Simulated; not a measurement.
# N started on a C site in diamond, 64 atoms, charge 0

The calculation used DFT, PBEsol, PAW, plane waves.

Command:

```sh
dft run in.yaml --threads 2 --pin off --max-ram 20900MiB --runs-dir r --events-out ev --progress --plain --backend cuda --devices 0, --max-vram 18GiB
```

The input less its lattice and atoms (starting moments on atoms near the defect: 1 μB in all):

```yaml
crystal:
  symmetry: { detect: false }
kpoints:
  mp_grid: { grid: [1, 1, 1], shift: [0.25, 0.25, 0.25] }
hamiltonian:
  xc: pbesol
magnetization:
  spin_polarized: true
scf:
  occupations: { method: fermi_dirac, width: 0.01 }
relax:
  f_tol: 0.03
  max_steps: 80
  escape_saddle: false
  adjacent_minimum: "off"
output:
  forces: true
  eigenvalues: true
  populations: true
```

Start:

```
C N
1.0
     7.10761    0.00000    0.00000
     0.00000    7.10761    0.00000
     0.00000    0.00000    7.10761
C N
63 1
Direct
  0.00369 0.99637 0.99961
  0.00509 0.00189 0.50250
  0.99794 0.49937 0.99369
  0.99565 0.49910 0.50247
  0.50020 0.00204 0.00126
  0.50538 0.99974 0.49641
  0.50315 0.50213 0.00568
  0.12085 0.12343 0.12684
  0.12532 0.12528 0.63077
  0.11966 0.62791 0.12428
  0.12756 0.62391 0.63085
  0.62207 0.12478 0.12290
  0.62478 0.11959 0.62597
  0.62452 0.62785 0.12794
  0.62217 0.62729 0.62662
  0.24815 0.25542 0.99907
  0.25538 0.24980 0.49426
  0.24818 0.74945 0.00006
  0.25387 0.75323 0.50304
  0.74640 0.25070 0.00307
  0.74926 0.24844 0.49935
  0.75284 0.74499 0.00542
  0.75322 0.74579 0.49693
  0.37798 0.37771 0.12529
  0.37622 0.37859 0.62329
  0.37731 0.87185 0.12660
  0.37103 0.87762 0.62175
  0.87475 0.37216 0.13115
  0.87905 0.37437 0.63089
  0.87056 0.88001 0.12546
  0.87362 0.87207 0.62524
  0.24927 0.99741 0.24931
  0.25304 0.00189 0.74800
  0.24960 0.49723 0.24957
  0.24961 0.49747 0.75286
  0.75190 0.00423 0.25060
  0.74425 0.00650 0.74770
  0.75219 0.49729 0.25421
  0.74834 0.49945 0.75093
  0.37673 0.13326 0.37466
  0.36848 0.12496 0.87309
  0.37090 0.62631 0.37444
  0.37418 0.62490 0.87820
  0.87556 0.12820 0.37730
  0.87218 0.12487 0.87760
  0.87554 0.62720 0.37734
  0.87352 0.61857 0.87864
  0.00012 0.24608 0.25142
  0.99954 0.24513 0.74922
  0.99806 0.74782 0.25028
  0.00067 0.75375 0.75241
  0.49981 0.24780 0.25240
  0.49786 0.24791 0.75207
  0.50011 0.74617 0.25024
  0.49764 0.75440 0.74926
  0.12668 0.37591 0.37282
  0.12696 0.37792 0.87469
  0.12662 0.87374 0.37493
  0.12716 0.87580 0.87364
  0.62435 0.37142 0.37353
  0.62600 0.38273 0.87529
  0.62086 0.87971 0.37555
  0.62125 0.87583 0.87266
  0.49881 0.50093 0.49919
```

Steps:

| step | energy less the first (eV) | largest force component (eV/Å) |
| --- | --- | --- |
| start | 0.000 | 2.975 |
| 1 | -1.560 | 1.543 |
| 2 | -1.987 | 3.059 |
| 3 | -2.580 | 0.828 |
| 4 | -2.638 | 0.363 |
| 5 | -2.643 | 0.161 |
| 6 | -2.645 | 0.043 |
| 7 | -2.645 | 0.043 |
| 8 | -2.645 | 0.020 |

A structure on the way, about -2.64 eV from the start:

```
C N
1.0
     7.10761    0.00000    0.00000
     0.00000    7.10761    0.00000
     0.00000    0.00000    7.10761
C N
63 1
Cartesian
  7.1055 0.0013 0.0041
  0.0046 7.0992 3.5538
  0.0048 3.5506 7.1023
  7.1014 3.5550 3.5578
  3.5535 7.1023 7.1054
  3.5501 0.0060 3.5590
  3.5503 3.5561 0.0089
  0.8955 0.8901 0.8932
  0.8908 0.8983 4.4474
  0.8911 4.4441 0.9016
  0.8739 4.4509 4.4535
  4.4423 0.8712 0.8743
  4.4417 0.8990 4.4380
  4.4421 4.4353 0.9020
  4.4062 4.4586 4.4620
  1.7789 1.7816 0.0068
  1.7839 1.7935 3.5543
  1.7711 5.3348 0.0146
  1.7560 5.3502 3.5644
  5.3316 1.7747 7.1017
  5.3499 1.7581 3.5358
  5.3246 5.3275 0.0062
  5.3114 5.3197 3.5519
  2.6753 2.6679 0.9014
  2.6441 2.7020 4.4675
  2.6656 6.2179 0.9022
  2.6590 6.2357 4.4531
  6.2390 2.6657 0.8724
  6.2129 2.6660 4.4378
  6.2199 6.2149 0.8929
  6.2103 6.2175 4.4464
  1.7790 0.0035 1.7847
  1.7708 0.0113 5.3380
  1.7834 3.5512 1.7958
  1.7570 3.5616 5.3523
  5.3317 7.0988 1.7776
  5.3245 0.0033 5.3304
  5.3495 3.5331 1.7612
  5.3118 3.5493 5.3231
  2.6754 0.8985 2.6713
  2.6651 0.8988 6.2213
  2.6442 4.4647 2.7051
  2.6593 4.4502 6.2386
  6.2390 0.8694 2.6687
  6.2199 0.8899 6.2181
  6.2129 4.4347 2.6691
  6.2105 4.4437 6.2207
  0.0067 1.7735 1.7766
  7.1031 1.7810 5.3304
  7.1034 5.3275 1.7838
  7.0935 5.3342 5.3373
  3.5720 1.7608 1.7634
  3.5539 1.7948 5.3239
  3.5545 5.3206 1.7978
  3.5451 5.3500 5.3530
  0.8890 2.6683 2.6716
  0.8860 2.6699 6.2274
  0.8860 6.2245 2.6730
  0.8845 6.2247 6.2279
  4.5910 2.5264 2.5296
  4.4403 2.6686 6.2226
  4.4404 6.2190 2.6717
  4.4397 6.2235 6.2264
  3.4242 3.6722 3.6737
```

End:

```
C N
1.0
     7.10761    0.00000    0.00000
     0.00000    7.10761    0.00000
     0.00000    0.00000    7.10761
C N
63 1
Direct
  0.99976 0.00002 0.00044
  0.00050 0.99901 0.49991
  0.00051 0.49949 0.99945
  0.99895 0.50008 0.50050
  0.50004 0.99937 0.99978
  0.49959 0.00086 0.50059
  0.49961 0.50018 0.00126
  0.12600 0.12510 0.12552
  0.12547 0.12640 0.62570
  0.12546 0.62528 0.12681
  0.12302 0.62616 0.62658
  0.62517 0.12266 0.12310
  0.62509 0.12649 0.62426
  0.62510 0.62384 0.12689
  0.61930 0.62750 0.62795
  0.25024 0.25062 0.00086
  0.25100 0.25237 0.49986
  0.24931 0.75041 0.00180
  0.24698 0.75275 0.50161
  0.75033 0.24947 0.99902
  0.75240 0.24767 0.49715
  0.74920 0.74955 0.00081
  0.74729 0.74836 0.49962
  0.37644 0.37529 0.12688
  0.37193 0.38135 0.62817
  0.37500 0.87468 0.12689
  0.37419 0.87719 0.62650
  0.87774 0.37492 0.12280
  0.87406 0.37506 0.62428
  0.87520 0.87435 0.12552
  0.87384 0.87467 0.62565
  0.25024 0.00045 0.25105
  0.24930 0.00136 0.75083
  0.25100 0.49943 0.25278
  0.24698 0.50119 0.75319
  0.75032 0.99861 0.24989
  0.74921 0.00039 0.74996
  0.75239 0.49674 0.24808
  0.74731 0.49919 0.74879
  0.37645 0.12646 0.37572
  0.37500 0.12646 0.87511
  0.37194 0.62772 0.38175
  0.37417 0.62608 0.87762
  0.87774 0.12238 0.37534
  0.87518 0.12510 0.87478
  0.87407 0.62385 0.37549
  0.87384 0.62523 0.87508
  0.00105 0.24931 0.24973
  0.99944 0.25053 0.74995
  0.99942 0.74953 0.25096
  0.99826 0.75038 0.75082
  0.50285 0.24798 0.24838
  0.50031 0.25256 0.74880
  0.50031 0.74838 0.25299
  0.49878 0.75275 0.75317
  0.12499 0.37534 0.37577
  0.12443 0.37563 0.87635
  0.12445 0.87594 0.37605
  0.12458 0.87566 0.87607
  0.64508 0.35648 0.35685
  0.62484 0.37542 0.87543
  0.62487 0.87499 0.37584
  0.62472 0.87574 0.87617
  0.48140 0.51726 0.51775
```

Self-consistency was reached.

Time: 18 s of wall time on one NVIDIA H100 with 2 processor threads, on a host shared with other runs; peak host memory 1.3 GiB.

Task: How much energy did the relaxation gain, and which atom moved most?

Result: 2.64 eV in 8 steps, from a start with small random displacements; atom 60 (C) moved 0.22 Å, the median atom 0.04 Å (drift of the whole cell removed).

The moment started at 1 μB and ended at 1.0 μB; no other spin state is shown. The one k point has no symmetry partners, which can distort the end along one axis.
